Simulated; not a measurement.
Starting cell, TiS₂ (CdI2 type):

```
CELL_PARAMETERS angstrom
      6.62963     0.00000     0.00000
     -1.65741     2.87071     0.00000
      0.00000     0.00000     5.44639
ATOMIC_POSITIONS crystal
  Ti 0.00000 0.00000 0.00000
  Ti 0.50000 0.00000 0.00000
  S  0.33333 0.33333 0.26098
  S  0.83333 0.33333 0.26098
  S  0.16667 0.66667 0.73902
  S  0.66667 0.66667 0.73902
```

The atoms are displaced by Q × the pattern below (from a DFPT mode at M = (0.5, 0.0, 0.0), largest move 1; Q in Å), at fixed cell. (q is in reciprocal vectors of the primitive cell; the cell shown is doubled to hold the pattern.)

```
atom       x       y       z
----  ------  ------  ------
Ti1    0.819   0.473  -0.325
Ti2   -0.819  -0.473   0.325
S3    -0.045  -0.026  -0.633
S4     0.045   0.026   0.633
S5     0.045   0.026   0.633
S6    -0.045  -0.026  -0.633
```

These are LDA (plane waves to 420 eV, PAW, scalar-relativistic) values and carry that method's errors. k mesh 8×16×9 (Γ-centred), Fermi-Dirac smearing 0.05 eV. Compression counts positive. With partly filled bands, energies and forces of such displacements shift with the k mesh and the smearing. The relaxation of TiS2 began in C2/m and ended in this group. TiS2 is run without spin polarisation. TiS2 was relaxed with its symmetry unable to fall.

```csv
Q (Å),P (GPa)
-0.180,(withheld)
-0.150,3.5
-0.120,2.3
-0.090,1.3
-0.060,0.6
-0.030,0.1
0.000,0.0
0.030,0.1
0.060,0.6
0.090,1.3
0.120,2.3
0.150,3.5
0.180,(withheld)
```

Question: What belongs in the gaps?

Answer: 
- -0.180, P (GPa): 5.1
- 0.180, P (GPa): 5.1

(For displaced atoms, the force is minus the slope of the energy, and its curvature is a force constant, which sets phonon frequencies.)
